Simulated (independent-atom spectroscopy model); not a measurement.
# X-ray reflectivity of TiSi₂ / ZnSe / Si

Calculated: specular X-ray reflectivity by Parratt recursion with Névot-Croce roughness and Henke factors; no beam divergence or background; θ is the grazing angle of incidence, not 2θ. Photon energy 8047.8 eV; layers from the top.

```
layer  density (g/cm³)  thickness (nm)  roughness of its top (nm)
TiSi₂              3.9            1.74                       0.58
 ZnSe              5.1            5.86                       0.51
   Si             2.33       substrate                        0.8
```

(θ (°), log₁₀ R): (0.100, -0.01), (0.150, -0.02), (0.200, -0.04), (0.250, -0.28), (0.300, -0.53), (0.350, -0.80), (0.400, -1.08), (0.450, -1.41), (0.500, -1.77), (0.550, -2.20), (0.600, -2.72), (0.650, -3.22), (0.700, -3.31), (0.750, -3.16), (0.800, -3.08), (0.850, -3.08), (0.900, -3.16), (0.950, -3.30), (1.000, -3.50), (1.050, -3.76), (1.100, -4.09), (1.150, -4.48), (1.200, -4.74), (1.250, -4.69), (1.300, -4.56), (1.350, -4.48), (1.400, -4.47), (1.450, -4.53), (1.500, -4.64), (1.550, -4.79), (1.600, -4.98), (1.650, -5.20), (1.700, -5.39), (1.750, -5.50), (1.800, -5.52), (1.850, -5.51), (1.900, -5.50), (1.950, -5.53), (2.000, -5.58), (2.050, -5.67), (2.100, -5.78), (2.150, -5.91), (2.200, -6.05), (2.250, -6.19), (2.300, -6.30), (2.350, -6.40), (2.400, -6.48), (2.450, -6.55), (2.500, -6.62), (2.550, -6.71), (2.600, -6.81), (2.650, -6.92), (2.700, -7.05), (2.750, -7.18), (2.800, -7.33), (2.850, -7.47), (2.900, -7.61), (2.950, -7.74), (3.000, -7.87), (3.050, -8.00)

The reflectivity stays below one half from 0.3° on. Away from its ends the grid shows 2 minima deeper than 0.02 in log₁₀ R, and log₁₀ R is -8.0 at 3.05°.
